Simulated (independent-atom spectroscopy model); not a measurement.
**KGdC₂O₆: X-ray fluorescence**

Material: KGdC₂O₆, density 3.768 g/cm³ (from a DFT-relaxed cell). Calculated with the Sherman equation for a thick sample under monochromatic light: primary fluorescence only, ideal detector. Only a fixed set of main lines is modelled (Kα, Kβ; from Sc Lℓ, Lη, Lα, Lβ1-4,6,15, Lγ1-3; from Gd Mα and Mβ, which are rough), and Siegbahn partners within 80 eV are merged at their weighted mean. Lines under 1 keV or 0.3 % are left out.

Input settings:

```yaml
task: "xrf"
elements: ["K", "Gd", "C", "O"]
counts: [1, 1, 2, 6]
density: 3.768   # g/cm^3
photon_energy: 30.0   # keV
incidence_angle: 45   # deg
take_off_angle: 45   # deg
```

Conditions: 30 keV photons, incidence 45°, take-off 45° from the surface.

| energy (keV) | assignment | relative intensity | depth (μm) |
| --- | --- | --- | --- |
| 1.185 | Gd Mα1,2 | 0.42 | 0.87 |
| 3.313 | K Kα1,2 | 3.7 | 3.2 |
| 3.590 | K Kβ1,3 | 0.52 | 3.9 |
| 5.362 | Gd Lℓ | 3.1 | 8.3 |
| 6.050 | Gd Lη | 1.8 | 11 |
| 6.054 | Gd Lα1,2 | 100.0 | 11 |
| 6.687 | Gd Lβ4 | 26.4 | 14 |
| 6.713 | Gd Lβ1 | 84.7 | 14 |
| 6.832 | Gd Lβ3 | 39.6 | 15 |
| 6.867 | Gd Lβ6 | 1.3 | 15 |
| 7.102 | Gd Lβ2,15 | 25.1 | 17 |
| 7.790 | Gd Lγ1 | 10.1 | 9.9 |
| 8.098 | Gd Lγ2,3 | 9.0 | 8.3 |

The depth is the 1/e sampling depth of each line in this geometry.

No peak is listed for C, O: its lines are not excited, lie outside the range or fall under the cut.
